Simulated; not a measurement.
**Relaxing SrGaSn**

Level of theory: DFT PBE, scalar-relativistic, plane waves, PAW. Run with 420 eV cutoff, 12×12×10 k-mesh, Gaussian smearing of 0.10 eV, no spin polarisation.

What was changed in SrAlGe: Al → Ga, Ge → Sn on all its sites, cell and atoms relaxed.

Input:

```yaml
crystal:
  lattice:
    - [4.4657795953, 0.0, 0.0]
    - [-2.2328897977, 3.8674785772, 0.0]
    - [0.0, 0.0, 4.9041076439]
  atoms:
    - { symbol: Sr, position: [0.0, 0.0, 0.0] }
    - { symbol: Ga, position: [0.6666666667, 0.3333333333, 0.5] }
    - { symbol: Sn, position: [0.3333333333, 0.6666666667, 0.5] }
basis:
  ecutwfc: 420
kpoints:
  mp_grid: { grid: [12, 12, 10] }
hamiltonian:
  xc: pbe
scf:
  occupations: { method: gaussian, width: 0.1 }
output:
  forces: true
  stress: true
  eigenvalues: true
relax:
  adjacent_minimum: "off"
  f_tol: 0.01
  max_steps: 60
  cell: { stress_tol: 0.1 }
```

F is the free energy. Steps run on the plane waves of an earlier cell, but the last one, and at times one on the way, on a freshly chosen basis, so a repeated geometry can differ a little in energy.

Steps:

| step | F − F(1) (eV) | largest force component (eV/Å) | V (Å³/atom) | P (GPa) |
| --- | --- | --- | --- | --- |
| 1 | 0.0000 | 0.000 | 28.233 | 2.46 |
| 2 | -0.0697 | 0.000 | 29.335 | 0.17 |
| 3 | -0.0712 | 0.000 | 29.384 | 0.04 |
| 4 | -0.0717 | 0.000 | 29.384 | 0.04 |

Relaxed structure:

```
CELL_PARAMETERS angstrom
4.62028 0.00000 0.00000
-2.31014 4.00128 0.00000
0.00000 0.00000 4.76834
ATOMIC_POSITIONS crystal
Sr 0.00000 0.00000 0.00000
Ga 0.66667 0.33333 0.50000
Sn 0.33333 0.66667 0.50000
```

Symmetry: P-6m2, No. 187, hexagonal system. The conventional cell has a = 4.620 Å, b = 4.620 Å, c = 4.768 Å, α = 90.00°, β = 90.00°, γ = 120.00°. Around Sr (site symmetry -6m2) lie 6 Sn at 3.58 Å and 6 Ga at 3.58 Å. Around Ga (site symmetry -6m2) lie 3 Sn at 2.67 Å. Sn (site symmetry -6m2) has 3 Ga at 2.67 Å as nearest neighbours.

The run converged. The run took roughly 100 core-seconds.